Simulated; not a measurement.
PtS:
```yaml
crystal:
  lattice:
    - [3.44630, 0.00000, 0.00000]
    - [0.00000, 3.44630, 0.00000]
    - [0.00000, 0.00000, 6.04593]
  atoms:
    - { symbol: Pt, position: [0.50000, 0.00000, 0.50000] }
    - { symbol: Pt, position: [0.00000, 0.50000, 0.00000] }
    - { symbol: S, position: [0.00000, 0.00000, 0.75000] }
    - { symbol: S, position: [0.00000, 0.00000, 0.25000] }
```

Relaxed with LDA.

Problem. Decompose the optical modes at the zone centre into irreducible representations, and say which are infrared and Raman allowed.

Solution. Point group 4/mmm: Γ_opt = A2u + B1g + B2u + Eg + 2Eu. Infrared: A2u, Eu. Raman: B1g, Eg.

Problem. Assign frequencies (DFPT, LDA in a plane-wave PAW code; without the LO–TO term).

Solution. Eu 110, B2u 170, Eg 329, A2u 415, Eu 417, B1g 487 cm⁻¹.

Subscripts of B labels follow the axes of the standard setting.

Space group P4_2/mmc. The first step of the workflow began from a Materials Project structure, measured or hypothetical; the Crystallography Open Database files this formula in space group No. 131, but the cells were not matched. Its standing as an ambient phase is unchecked. Symmetry was held in the LDA relaxation; its stability against distortions is not shown here. No spin polarisation was allowed. Scalar-relativistic: spin–orbit coupling is off unless named, which matters more the heavier the elements.

Potentials: the later of the program's two PAW sets.
